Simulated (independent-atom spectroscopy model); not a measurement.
Calculated: angle-resolved photoelectron peak ratio of a uniform film on a substrate, with effective attenuation lengths from TPP-2M inelastic mean free paths (nominal band gaps) corrected for elastic scattering by the single-scattering albedo, Dirac-Hartree-Slater cross sections, magic-angle geometry in the dipole approximation. Angles are from the surface normal. Film Ru (12.05 g/cm³) on Si (2.33 g/cm³), photon energy 1486.7 eV, peaks Ru 3d5/2 (film) and Si 2s (substrate).

Attenuation lengths: 1.27 nm for the film peak in the film, 1.39 nm for the substrate peak in the film and 2.75 nm in the substrate.

Problem. The model is R = R∞·[1 − exp(−d/(L_f cos θ))]/exp(−d/(L_s cos θ)), with L_f and L_s the lengths of the film and substrate peaks in the film, and R∞ = 5.034 the ratio of the two bulk signals. How thick is the film?

```
emission angle (°)  film/substrate ratio
                 0                  18.5
                10                  19.1
                20                  20.9
                30                  24.7
                40                  32.2
                45                  38.8
                50                  49.2
                55                  66.8
```

Solution. d = 2.1 nm. At normal emission 1 − exp(−d/L_f) = 0.809 and exp(−d/L_s) = 0.220, which gives R ≈ 18.5.
